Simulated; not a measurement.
Method: LDA, scalar-relativistic; no spin polarisation; PAW, 600 eV, 8×8×4 k-mesh, Gaussian smearing of 0.05 eV; PAW files: the program's generated set soft_2.

A crystal of composition XS, relaxed at this level of theory, gives this pattern between 10° and 80°.

Cu Kα1 powder pattern (kinematic, no thermal factors).
| 2θ (°) | relative intensity |
| --- | --- |
| 24.62 | 10 |
| 24.81 | 20 |
| 27.62 | 100 |
| 35.23 | 30 |
| 43.34 | 27 |
| 45.45 | 27 |
| 50.48 | 2 |
| 50.58 | 20 |
| 50.88 | 6 |
| 52.17 | 18 |
| 57.03 | 8 |
| 57.32 | 2 |
| 64.61 | 10 |
| 68.67 | 1 |
| 69.01 | 14 |
| 70.08 | 16 |
| 70.59 | 8 |
| 74.25 | 7 |
| 74.50 | 1 |
| 79.52 | 5 |

Task: Which lattice and cell does the pattern come from?

Result: Hexagonal, space group P6_3/mmc (No. 194), a = 4.172 Å, b = 4.172 Å, c = 7.172 Å, α = 90.00°, β = 90.00°, γ = 120.00°. The line positions fix the lattice at most, not the space group, and lines under 1 % of the strongest aren't listed; this is the group of the computed cell.

The calculation on XS, where X is one element, gave:

```yaml
Band_gap: zero (metallic)
Density_of_states_at_the_Fermi_level: 0.44 states/(eV·atom)
f_electrons_orthogonalised_atomic_orbitals: X 0.51
Formation_energy_from_the_elements_0_K_uncorrected: -2.09 eV/atom
Bulk_modulus_Birch–Murnaghan: 80 GPa
Pressure_derivative_B0′: 4.2
```

Sites: X on 2c, S on 2a.

Task: Which element is X?
A. Ra
B. Pa
C. Fr
D. Ac

Result: D. X is Ac, so the compound is AcS.

The structure was built from a prototype; whether the compound forms in it isn't claimed.

For elements this heavy, spin–orbit coupling would shift levels and gaps; it isn't included here.

Wall times with 4 atoms in the input, where recorded: LDA fixed-volume relaxation (4 runs), 11 to 17 s each; LDA single point, 24 s. They ran on 4 threads (processor not recorded). Each time covers all that its run computed. The program was a development build.
